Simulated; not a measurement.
Property card for Be

Be:
```yaml
crystal:
  lattice:
    - [0.00000, 1.57392, 1.57392]
    - [1.57392, 0.00000, 1.57392]
    - [1.57392, 1.57392, 0.00000]
  atoms:
    - { symbol: Be, position: [0.00000, 0.00000, 0.00000] }
```

Space group Fm-3m (No. 225), fcc (Cu type); conventional cell a = 3.148 Å, b = 3.148 Å, c = 3.148 Å, α = 90.00°, β = 90.00°, γ = 90.00°.

Method: the unnamed program at the PBEsol level (PAW). The cell and atoms are relaxed at this level. Other levels are named where they apply.

**Cell and energy**

| Item | Value |
|---|---|
| Volume per atom | 7.80 Å³ |
| Density | 1.92 g/cm³ |

**Electronic structure**

| Item | Result |
|---|---|
| Electronic character | metallic (no gap) |
| Density of states at the Fermi level | 0.05 states/eV per atom (mean over ±0.08 eV) |

**Mechanics**

| Property | Value |
|---|---|
| Bulk modulus (Birch–Murnaghan fit) | 1220 kbar |
| Pressure derivative B′ | 3.3 |
| Elastic constants (relaxed ions, GPa) | C11 = 212, C12 = 74.7, C44 = 161 |
| Mechanical stability | stable (all eigenvalues of C positive) |
| Hill bulk and shear moduli | 121 and 114 GPa |
| Young's modulus | 260 GPa |
| Poisson's ratio | 0.14 |
| Debye temperature from the elastic constants | 1270 K |

The start of the workflow was typed in or built on a structure type; neither database checked (COD, Materials Project) lists it. It is not the phase usual at ambient conditions (space group No. 194). The cell was relaxed with PBEsol under the symmetry of its start; its stability against distortions is not shown here. As this level gives no gap, shear constants depend on the k-mesh and smearing (Fermi–Dirac, 0.1 eV here).

Potentials: the earlier of the program's two PAW sets. The files were generated under PBE; for other functionals the program regenerates the frozen cores, and for LDA and PBEsol the local potential too.
